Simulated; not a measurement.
In PBE (plane waves, PAW), Co in the dhcp (α-La type) structure (P6_3/mmc) relaxes to a = 2.495 Å, c = 8.083 Å. Co on 2a has 12 nearest neighbours from 2.48 Å (cuboctahedral); Co on 2c has 12 nearest neighbours from 2.48 Å (anticuboctahedral).

Electronic character: metallic (no gap). The magnetic state found is ferromagnetic.

An equation-of-state fit gives a bulk modulus of 212 GPa.

The first step of the workflow began from a Materials Project structure, measured or hypothetical. Its sites differ from those of the usual phase in this space group: another stacking or structure type. The PBE relaxation kept the symmetry of its start; whether a distortion lowers the energy is not shown. Spin order of the final state: ferromagnetic, chosen from 5 collinear starts compared on coarse meshes (ties went to the first, and starts can fall back to one state), not a proven ground state. Axis ratios of metals converge slowly with the k-mesh, so a and c are less sure than the volume.

Potentials: the earlier of the program's two PAW sets.
